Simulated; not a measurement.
**YHg2: course of a relaxation**

Computed with DFT r2SCAN, scalar-relativistic, plane waves, PAW. (500 eV cutoff, 12×12×14 k-mesh, Gaussian smearing of 0.10 eV, no spin polarisation)

What was changed: uniaxial strain along c, with a, b and atoms relaxed: +6.0 %.

Spin–orbit coupling is left out, which can shift energies with elements as heavy as these.

Command:

```bash
dft run input.yaml --threads 1 --pin off --max-ram 2560MiB --backend cpu --events-out ev --progress --plain --runs-dir out
```

Input:

```yaml
crystal:
  lattice:
    - [4.7800181724, 0.0, 0.0]
    - [-2.3900090862, 4.1396171678, 0.0]
    - [0.0, 0.0, 3.7286726345]
  atoms:
    - { symbol: "Y", position: [0.0, 0.0, 0.0] }
    - { symbol: Hg, position: [0.3333333335, 0.6666666665, 0.5] }
    - { symbol: Hg, position: [0.6666666665, 0.3333333335, 0.5] }
basis:
  ecutwfc: 500
kpoints:
  mp_grid: { grid: [12, 12, 14] }
hamiltonian:
  xc: r2scan
scf:
  occupations: { method: gaussian, width: 0.1 }
output:
  forces: true
  stress: true
  eigenvalues: true
relax:
  adjacent_minimum: "off"
  f_tol: 0.008
  max_steps: 40
  cell: { stress_tol: 0.015, fix: [c, angles] }
```

F is the free energy. Steps run on the plane waves of an earlier cell, but the last one, and at times one on the way, on a freshly chosen basis, so a repeated geometry can differ a little in energy. The held parts of the cell keep their stress, so P needn't end at zero.

Steps:

| step | F − F(1) (eV) | largest force component (eV/Å) | V (Å³/atom) | P (GPa) |
| --- | --- | --- | --- | --- |
| 1 | 0.0000 | 0.000 | 24.594 | -0.59 |
| 2 | -0.0005 | 0.000 | 24.950 | -1.80 |
| 3 | -0.0016 | 0.000 | 24.805 | -1.32 |
| 4 | -0.0016 | 0.000 | 24.802 | -1.31 |
| 5 | -0.0018 | 0.000 | 24.802 | -1.31 |

Relaxed structure:

```
CELL_PARAMETERS angstrom
4.80018 0.00000 0.00000
-2.40009 4.15708 0.00000
0.00000 0.00000 3.72867
ATOMIC_POSITIONS crystal
Y 0.00000 0.00000 0.00000
Hg 0.33333 0.66667 0.50000
Hg 0.66667 0.33333 0.50000
```

It takes space group P6/mmm (No. 191, hexagonal). The conventional cell has a = 4.800 Å, b = 4.800 Å, c = 3.729 Å, α = 90.00°, β = 90.00°, γ = 120.00°. Around Y (site symmetry 6/mmm) lie 12 Hg at 3.34 Å and 2 Y at 3.73 Å. Around Hg (site symmetry -6m2) lie 3 Hg at 2.77 Å.

The run converged. Time: 3.4 min on 1 thread of Intel(R) Xeon(R) 6975P-C (Granite Rapids) (shared host), peak memory 1.1 GiB.